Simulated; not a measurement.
MgO (rock salt)

```xyz
2
Lattice="0.0000 2.1269 2.1269 2.1269 0.0000 2.1269 2.1269 2.1269 0.0000" Properties=species:S:1:pos:R:3 pbc="T T T"
Mg     2.1269     2.1269     2.1269
O      0.0000     0.0000     0.0000
```

Equation-of-state scan: isotropic scaling of the cell above, V₀ being its volume. Symmetry pins the atoms to their sites.

All values below come from PBE (plane waves to 420 eV, PAW, scalar-relativistic). k mesh 13×13×13 (Γ-centred), Fermi-Dirac smearing 0.05 eV. E stands for the smeared free energy. Stress and pressure are positive under compression. MgO was relaxed with its symmetry unable to fall. The relaxation of MgO began in P3_121 and ended in this group. The zero of ΔE is the relaxed starting cell.

Task: Estimate the ΔE (meV/atom) and P (GPa) for V/V₀ = 0.920, 0.947, 0.973, 1.027, 1.160.

Result: 
```tsv
V/V₀	ΔE (meV/atom)	P (GPa)
0.920	33.0	14.7
0.947	14.0	9.1
0.973	3.4	4.2
1.027	3.1	-3.7
1.160	89.0	-16.3
```

(A scan under strain: stresses follow from slopes of the energy per volume, elastic moduli from its curvatures.)
